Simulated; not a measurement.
MoS:
```
CELL_PARAMETERS angstrom
      2.99884     0.00000     0.00000
      0.00000     2.99884     0.00000
      0.00000     0.00000     2.99884
ATOMIC_POSITIONS crystal
  Mo 0.00000 0.00000 0.00000
  S  0.50000 0.50000 0.50000
```

Relaxed with r²SCAN. Special points in fractions of this cell's reciprocal vectors: Γ (0.000, 0.000, 0.000); X (0.000, 0.500, 0.000); M (0.500, 0.500, 0.000); R (0.500, 0.500, 0.500).

List the band energies nearest the Fermi level at these points for r²SCAN (plane waves, PAW).

In eV from the Fermi level; about four levels below and three above (degenerate sets whole), none deeper than 8.9 eV; points with the same levels are listed once.

```json
[
 {"k": "Γ", "below": "-4.42 -4.42 -2.65 -2.65 -2.65", "above": "0.82 0.82 0.82"},
 {"k": "X", "below": "-4.57 -4.57 -3.22", "above": "1.37 2.23 4.37 4.37"},
 {"k": "M", "below": "-3.75 -1.34 -1.22 -1.22", "above": "0.59 2.77 6.00"},
 {"k": "R", "below": "-8.78 -8.78 -8.78", "above": "2.91 2.91 3.34 3.34 3.34"}
]
```

Space group Pm-3m (CsCl type). The cell is a constructed one: a structure type filled with these elements; neither database checked (COD, Materials Project) lists it. Its standing as an ambient phase is unchecked. The r²SCAN relaxation kept the symmetry of its start; whether a distortion lowers the energy is not shown. No spin polarisation was allowed. Scalar-relativistic: spin–orbit coupling is off unless named, which matters more the heavier the elements.

Potentials: the earlier of the program's two PAW sets. The files were generated under PBE; for other functionals the program regenerates the frozen cores, and for LDA and PBEsol the local potential too.
